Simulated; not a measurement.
A starting guess for Al$_{2}$Cu:

```
CELL_PARAMETERS angstrom
      0.00000     4.24000     4.29500
      2.48000     0.00000     4.29500
      2.48000     4.24000     0.00000
ATOMIC_POSITIONS crystal
  Cu 0.75000 0.75000 0.75000
  Cu 0.25000 0.25000 0.25000
  Al 0.16667 0.16667 0.83333
  Al 0.83333 0.83333 0.16667
  Al 0.33333 0.66667 0.33333
  Al 0.66667 0.33333 0.66667
```

### Question
What pressure and largest force component does DFT-PBEsol with PAW potentials find here?

### Answer
-3.5 GPa and 0.31 eV/Å.

### Question
Cell and atoms are relaxed under the start's symmetry. What changes?

### Answer
The volume shrinks by 4.0 % and the energy changes by -17 meV/atom; space group I4/mcm (from Fmmm). Structure at the end of this first relaxation, on a 9×9×9 k-mesh:
```
CELL_PARAMETERS angstrom
      0.00000     4.25518     4.25519
      2.39430     0.00000     4.25519
      2.39430     4.25518     0.00000
ATOMIC_POSITIONS crystal
  Cu 0.75000 0.75000 0.75000
  Cu 0.25000 0.25000 0.25000
  Al 0.15859 0.15859 0.84141
  Al 0.84141 0.84141 0.15859
  Al 0.34140 0.65860 0.34140
  Al 0.65860 0.34140 0.65860
```

The cell was relaxed with PBEsol under the symmetry of its start. No spin polarisation was allowed.

Potentials: the later of the program's two PAW sets.
